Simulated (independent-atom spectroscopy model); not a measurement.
**X-ray reflectivity of Ru / Al₂O₃**

Model calculation of the specular X-ray reflectivity by Parratt recursion with Névot-Croce roughness and Henke factors; no beam divergence or background; θ is the grazing angle of incidence, not 2θ. Photon energy 10000 eV; layers from the top.

```tsv
layer	density (g/cm³)	thickness (nm)	roughness of its top (nm)
Ru	12.29	4.06	0.11
Al₂O₃	3.95	substrate	0.12
```

(θ (°), log₁₀ R): (0.100, -0.01), (0.150, -0.02), (0.200, -0.03), (0.250, -0.18), (0.300, -0.35), (0.350, -0.50), (0.400, -0.65), (0.450, -0.81), (0.500, -0.98), (0.550, -1.17), (0.600, -1.36), (0.650, -1.57), (0.700, -1.81), (0.750, -2.08), (0.800, -2.39), (0.850, -2.76), (0.900, -3.21), (0.950, -3.59), (1.000, -3.52), (1.050, -3.27), (1.100, -3.09), (1.150, -2.98), (1.200, -2.93), (1.250, -2.91), (1.300, -2.93), (1.350, -2.97), (1.400, -3.04), (1.450, -3.14), (1.500, -3.27), (1.550, -3.43), (1.600, -3.62), (1.650, -3.87), (1.700, -4.19), (1.750, -4.56), (1.800, -4.78), (1.850, -4.60), (1.900, -4.34), (1.950, -4.14), (2.000, -4.02), (2.050, -3.93), (2.100, -3.89), (2.150, -3.88), (2.200, -3.90), (2.250, -3.94), (2.300, -4.01), (2.350, -4.11), (2.400, -4.24), (2.450, -4.41), (2.500, -4.63), (2.550, -4.90)

The reflectivity stays below one half from 0.3° on. Away from its ends the grid shows 2 minima deeper than 0.02 in log₁₀ R, and log₁₀ R is -4.9 at 2.55°.
